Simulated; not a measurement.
HfSi:
```
HfSi
1.0
    6.89589     0.00000     0.00000
    0.00000     3.79473     0.00000
    0.00000     0.00000     5.24879
Hf Si
4 4
Direct
  0.67557   0.25000   0.37366
  0.32443   0.75000   0.62634
  0.82443   0.75000   0.87366
  0.17557   0.25000   0.12634
  0.54327   0.25000   0.85990
  0.45673   0.75000   0.14010
  0.95673   0.75000   0.35990
  0.04327   0.25000   0.64010
```

Relaxed with PBE. Special points in fractions of this cell's reciprocal vectors: Γ (0.000, 0.000, 0.000); X (0.500, 0.000, 0.000); S (0.500, 0.500, 0.000); Y (0.000, 0.500, 0.000); Z (0.000, 0.000, 0.500); U (0.500, 0.000, 0.500); R (0.500, 0.500, 0.500); T (0.000, 0.500, 0.500).

**Question.** List the band energies nearest the Fermi level at these points for PBE in a plane-wave PAW code.

**Answer.** In eV from the Fermi level; about four levels below and three above (degenerate sets whole), none deeper than 8.9 eV; points with the same levels are listed once.

```json
[
 {"k": "Γ", "below": "-0.80 -0.55 -0.30 -0.24", "above": "0.35 0.64 0.89"},
 {"k": "X", "below": "-0.90 -0.90 -0.57 -0.57", "above": "0.03 0.03 1.06 1.06"},
 {"k": "S", "below": "-2.01 -2.01 -2.01 -2.01", "above": "2.79 2.79 2.79 2.79"},
 {"k": "Y", "below": "-2.08 -2.08 -1.72 -1.72", "above": "2.02 2.02 2.42 2.42"},
 {"k": "Z", "below": "-1.21 -1.21 -0.24 -0.24", "above": "0.87 0.87 0.90 0.90"},
 {"k": "U", "below": "-1.24 -1.24 -0.76 -0.76", "above": "0.52 0.52 1.26 1.26"},
 {"k": "R", "below": "-1.67 -1.67 -1.67 -1.67", "above": "1.89 1.89 1.89 1.89"},
 {"k": "T", "below": "-0.55 -0.55 -0.04 -0.04", "above": "0.86 0.86 2.92 2.92"}
]
```

Space group Pnma. The first step of the workflow began from a Materials Project structure, measured or hypothetical; the Crystallography Open Database files this formula in space group No. 62, but the cells were not matched. Whether it is the stable phase at ambient conditions was not checked. The PBE relaxation kept the symmetry of its start; whether a distortion lowers the energy is not shown. The run is not spin-polarised. Scalar-relativistic: spin–orbit coupling is off unless named, which matters more the heavier the elements.

Potentials: the earlier of the program's two PAW sets.
